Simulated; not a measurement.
# Is this ZnCd2S3 stable against decomposition?

All numbers below come from an electronic-structure code, DFT PBE, scalar-relativistic, plane waves, PAW. All cells share a 420 eV cutoff and Γ-centred k meshes spaced at most about 0.3 Å⁻¹ (2π included). No spin polarisation.

The zero of energy is the elements' standard structures at the same level; no fitted shifts are applied.

These are static total energies at zero pressure. The reference form of S is held partly by dispersion forces, which this level lacks.

The competitors are the elements and 9 reference phases of this chemical system (from databases or known types, among them Cd2S, CdS, CdS2, Zn3Cd, Zn3CdS4, ZnCd3S4, ZnCdS2, ZnS), relaxed at the same level; other known phases may be missing.

The candidate was reached from: Zn and Cd ordered on zinc blende sites.

```
Zn Cd S
1.0
    -2.02773    2.02773    8.73205
     2.02773   -2.02773    8.73205
     2.02773    2.02773   -8.73205
Zn Cd S
1 2 3
Direct
  0.00000 0.00000 0.00000
  0.66143 0.66143 0.00000
  0.33857 0.33857 0.00000
  0.75000 0.25000 0.50000
  0.42749 0.92749 0.50000
  0.07251 0.57251 0.50000
```

Task: Where does it stand against these competitors?

Result: Not stable. Its formation energy is -0.698 eV/atom. The lowest competing mixture at this composition is this:

| phase | space group | source | share of atoms | ΔE_f (eV/atom) |
| --- | --- | --- | --- | --- |
| CdS | P6_3mc (No. 186) | COD | 0.6667 | -0.660 |
| ZnS | F-43m (No. 216) | COD | 0.3333 | -0.822 |

The mixture lies at -0.714 eV/atom, and the candidate lies 16 meV/atom above it. The candidate matches no cell in the subsets of the Crystallography Open Database and the Materials Project at hand. Such a margin is small enough for a metastable phase. Whether it is a true minimum wasn't tested by phonons.
